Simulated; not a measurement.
One crystal and one scan (energy against volume) at two levels, PBE (plane waves to 420 eV, PAW, scalar-relativistic) and PBEsol (plane waves to 420 eV, PAW, scalar-relativistic), each from its own relaxed cell and on its own mesh.

The crystal is PbS (rock salt); the cell is scaled evenly about its relaxed volume V₀.

The energy includes the smearing's −TS. PbS was relaxed with its symmetry unable to fall. Spin-orbit coupling is left out, though Pb is heavy. The relaxation of PbS began in Pnma and ended in this group. Both scans cover V/V₀ from 0.900 to 1.100.

```csv
quantity,run 1,run 2
Lattice constant a (Å),5.903,6.009
"Band gap of the relaxed cell, no spin-orbit coupling (eV)",0.19,0.49
Pressure at the smallest volume (GPa),7.88,6.95
Energy cost of the largest compression (meV/atom),57.7,53.7
Energy cost of the largest expansion (meV/atom),40.7,37.7
Bulk modulus B₀ (third-order Birch-Murnaghan fit) (GPa),59.8,52.7
Pressure for 5 % compression (fit) (GPa),3.4,3.0
```

Task: Which run is which level?

Result: Run 2 is PBE, run 1 is PBEsol. PBE gives the higher value for: lattice constant a; band gap of the relaxed cell, no spin-orbit coupling. PBE gives the lower value for: pressure at the smallest volume; energy cost of the largest compression; energy cost of the largest expansion; bulk modulus B₀; pressure for 5 % compression.

(Under strain, the slope of the energy per volume gives the stress and its curvature an elastic modulus.)
